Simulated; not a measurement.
hypothetical Al2O3 (space group Amm2)

```yaml
crystal:
  lattice:
    - [2.82268, 0.00000, 0.00000]
    - [0.00000, 2.66302, 4.15238]
    - [0.00000, -2.66302, 4.15238]
  atoms:
    - { symbol: Al, position: [0.00000, 0.08826, 0.08826] }
    - { symbol: Al, position: [0.50000, 0.74318, 0.74318] }
    - { symbol: O, position: [0.50000, 0.35281, 0.90522] }
    - { symbol: O, position: [0.50000, 0.90522, 0.35281] }
    - { symbol: O, position: [0.00000, 0.86902, 0.86902] }
```

Equation-of-state scan: isotropic scaling of the cell above, V₀ being its volume. The atoms relax within the cell's symmetry.

Method: PBEsol (plane waves to 420 eV, PAW, scalar-relativistic). k mesh 12×8×8 (Γ-centred), Fermi-Dirac smearing 0.05 eV. E stands for the smeared free energy. Compression counts positive. Al2O3 was placed on the given prototype; in this space group it isn't among the measured cells at hand, so it is a hypothetical phase, unless it forms under other conditions; the measured ambient cells at hand have space group No. 167. Al2O3 was relaxed with its symmetry unable to fall. The relaxation of Al2O3 began in Cc and ended in this group. The zero of ΔE is the relaxed starting cell.

```
V (Å³/atom)  P (GPa)  ΔE (kJ/mol of atoms)
-----------  -------  --------------------
11.237          19.4                  6.73
11.445          15.5                  4.55
11.653          11.9                   [?]
11.861           8.6                  1.55
12.069           5.5                  0.67
12.277           2.6                  0.16
12.485           0.0                  0.00
12.693          -2.4                  0.15
12.901          -4.7                   [?]
13.109          -6.8                  1.33
13.317          -8.7                  2.30
13.525         -10.5                  3.51
13.734         -12.2                  4.93
```

What belongs in the gaps?


- 11.653, ΔE (kJ/mol of atoms): 2.83
- 12.901, ΔE (kJ/mol of atoms): 0.60

(Under strain, the slope of the energy per volume gives the stress and its curvature an elastic modulus.)
